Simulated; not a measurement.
A starting guess for Ge₂W:

```xyz
6
Lattice="1.8222 -7.1912 0.0000 1.8222 7.1912 0.0000 0.0000 0.0000 3.5858" Properties=species:S:1:pos:R:3 pbc="T T T"
Ge     1.8222    -6.3139     2.6894
Ge     1.8222     6.3139     0.8965
Ge     1.8222     3.5956     2.6894
Ge     1.8222    -3.5956     0.8965
W      1.8222    -1.4958     2.6894
W      1.8222     1.4958     0.8965
```

Problem. What pressure and largest force component does PBE in a plane-wave PAW code find here?

Solution. 6.8 GPa and 1.16 eV/Å.

Problem. Cell and atoms are relaxed under the start's symmetry. What changes?

Solution. The volume grows by 1.3 % and the energy changes by -146 meV/atom; space group Cmcm. Structure at the end of this first relaxation, on a coarse k-mesh:
```xyz
6
Lattice="2.1242 -6.5868 0.0000 2.1242 6.5868 0.0000 0.0000 0.0000 3.4020" Properties=species:S:1:pos:R:3 pbc="T T T"
Ge     2.1242    -5.5974     2.5515
Ge     2.1242     5.5974     0.8505
Ge     2.1242     3.4429     2.5515
Ge     2.1242    -3.4429     0.8505
W      2.1242    -1.3241     2.5515
W      2.1242     1.3241     0.8505
```

A made-up cell: these elements were put on the sites of a structure type; neither database checked (COD, Materials Project) lists it. COD files the formula under space group No. 139, so this cell is another polymorph or a model. Its standing as an ambient phase is unchecked. Symmetry was held in the PBE relaxation; whether a distortion lowers the energy is not shown. No spin polarisation was allowed. Scalar-relativistic: spin–orbit coupling is off unless named, which matters more the heavier the elements.

Potentials: the later of the program's two PAW sets.
